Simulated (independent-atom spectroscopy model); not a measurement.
X-ray reflectivity of SrTiO₃ / Si

Model calculation of the specular X-ray reflectivity by Parratt recursion with Névot-Croce roughness and Henke factors; no beam divergence or background; θ is the grazing angle of incidence, not 2θ. Photon energy 10000 eV; layers from the top.

```csv
layer,density (g/cm³),thickness (nm),roughness of its top (nm)
SrTiO₃,5.11,4.83,0.75
Si,2.33,substrate,0.32
```

(θ (°), log₁₀ R): (0.100, -0.01), (0.150, -0.03), (0.200, -0.40), (0.250, -0.74), (0.300, -1.02), (0.350, -1.27), (0.400, -1.52), (0.450, -1.78), (0.500, -2.05), (0.550, -2.35), (0.600, -2.69), (0.650, -3.10), (0.700, -3.63), (0.750, -4.38), (0.800, -4.75), (0.850, -4.25), (0.900, -4.00), (0.950, -3.89), (1.000, -3.86), (1.050, -3.90), (1.100, -3.98), (1.150, -4.10), (1.200, -4.26), (1.250, -4.45), (1.300, -4.69), (1.350, -4.98), (1.400, -5.29), (1.450, -5.56), (1.500, -5.66), (1.550, -5.60), (1.600, -5.51), (1.650, -5.46), (1.700, -5.44), (1.750, -5.47), (1.800, -5.52), (1.850, -5.60), (1.900, -5.69), (1.950, -5.80), (2.000, -5.92), (2.050, -6.03), (2.100, -6.13), (2.150, -6.22), (2.200, -6.29), (2.250, -6.35), (2.300, -6.41), (2.350, -6.46), (2.400, -6.52), (2.450, -6.58), (2.500, -6.64), (2.550, -6.71)

The reflectivity stays below one half from 0.2° on. Away from its ends the grid shows 2 minima deeper than 0.02 in log₁₀ R, and log₁₀ R is -6.7 at 2.55°.
